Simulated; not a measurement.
MgSe (rock salt, Fm-3m) at seven volumes, DFT-PBE with PAW potentials, scaled uniformly. One row is withheld.

```json
[
 {"V (Å³/atom)": "19.010", "P (GPa)": "6.95"},
 {"V (Å³/atom)": "19.637", "P (GPa)": "4.26"},
 {"V (Å³/atom)": "20.264", "P (GPa)": "1.97"},
 {"V (Å³/atom)": "20.890", "P (GPa)": "0.00"},
 {"V (Å³/atom)": "21.517", "P (GPa)": "-1.69"},
 {"V (Å³/atom)": "22.144", "P (GPa)": "-3.13"},
 {"V (Å³/atom)": "22.770", "P (GPa)": "?"}
]
```

Question: Fit the shown pressures and predict the withheld one.

Answer: P = (3/2)B₀(x^(7/2) − x^(5/2))[1 + (3/4)(B′ − 4)(x − 1)] with x = (V₀/V)^(2/3). Least squares on the six rows gives V₀ = 20.890 Å³/atom, B₀ = 60.6 GPa, B′ = 4.13. At V = 22.770, x = 0.9442 and P = -4.37 GPa. The run itself gave -4.37 GPa.

Symmetry was held in the PBE relaxation. The volume moved by -28 % from the start of the relaxation.

Potentials: the later of the program's two PAW sets.
